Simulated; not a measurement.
AlSiCN:
```xyz
16
Lattice="3.1101 0.0000 0.0000 -1.5550 2.6934 0.0000 0.0000 0.0000 20.0608" Properties=species:S:1:pos:R:3 pbc="T T T"
Al     0.0000     1.7956     0.0414
N      0.0000     1.7956     2.0085
Al     1.5550     0.8978     2.4967
N      1.5550     0.8978     4.4597
Al     0.0000     1.7956     4.9479
N      0.0000     1.7956     6.9127
Al     1.5550     0.8978     7.4012
N      1.5550     0.8978     9.3992
Si     0.0000     1.7956    10.0116
C      0.0000     1.7956    11.8452
Si     1.5550     0.8978    12.5222
C      1.5550     0.8978    14.3770
Si     0.0000     1.7956    15.0496
C      0.0000     1.7956    16.9048
Si     1.5550     0.8978    17.5874
C      1.5550     0.8978    19.4119
```

Relaxed with PBEsol. Special points in fractions of this cell's reciprocal vectors: Γ (0.000, 0.000, 0.000); M (0.500, 0.000, 0.000); K (0.333, 0.333, 0.000); A (0.000, 0.000, 0.500); L (0.500, 0.000, 0.500); H (0.333, 0.333, 0.500).

### Question
List the band energies nearest the Fermi level at these points for the unnamed program at the PBEsol level (PAW).

### Answer
In eV from the Fermi level; about four levels below and three above (degenerate sets whole), none deeper than 8.9 eV; points with the same levels are listed once.

| k | below | above |
|---|---|---|
| Γ | -1.78 -1.11 -1.11 -0.39 | 0.50 0.50 1.83 |
| M | -2.76 -2.64 -0.60 -0.56 | 1.01 1.38 1.95 |
| K | -3.91 -3.46 -2.49 -2.42 | 0.41 2.36 2.71 |
| A | -1.90 -1.11 -1.11 -0.36 | 0.50 0.50 1.83 |
| L | -2.74 -2.64 -0.60 -0.57 | 1.00 1.35 1.99 |
| H | -3.81 -3.46 -2.50 -2.43 | 0.43 2.15 3.09 |

Space group P3m1. The start of the workflow was typed in or built on a structure type; the Crystallography Open Database copy checked does not list it. Whether it is the stable phase at ambient conditions was not checked. Symmetry was held in the PBEsol relaxation; its stability against distortions is not shown here.

Potentials: the earlier of the program's two PAW sets. The files were generated under PBE; for other functionals the program regenerates the frozen cores, and for LDA and PBEsol the local potential too.
